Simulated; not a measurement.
La2O3 (hexagonal A-type, P-3m1) at seven volumes, HSE06 (plane waves, PAW), shape and atoms relaxed at each. One row is withheld.

```
V (Å³/atom)  P (GPa)  gap on the k-mesh (eV)
-----------  -------  ----------------------
14.862         13.05                    5.25
15.352          8.12                    5.29
15.842          3.79                    5.30
16.332          0.00                    5.29
16.822         -3.29                    5.26
17.312             ?                       ?
17.801         -8.59                    5.17
```

Fit the shown pressures and predict the withheld one.

P = (3/2)B₀(x^(7/2) − x^(5/2))[1 + (3/4)(B′ − 4)(x − 1)] with x = (V₀/V)^(2/3). Least squares on the six rows gives V₀ = 16.334 Å³/atom, B₀ = 117 GPa, B′ = 3.60. At V = 17.312, x = 0.9620 and P = -6.13 GPa. The run itself gave -6.12 GPa.

Do the same for the gap.

A parabola in y = ln(V/V₀) gives E_g = 5.29 + (-0.6)y + (-10)y² eV; at y = 0.0582 that is 5.22 eV. The run gave 5.23 eV.

The cell was relaxed with HSE06 under the symmetry of its start. Scalar-relativistic: spin–orbit coupling is off unless named, which matters more the heavier the elements.

Potentials: the earlier of the program's two PAW sets. The files were generated under PBE; for other functionals the program regenerates the frozen cores, and for LDA and PBEsol the local potential too.
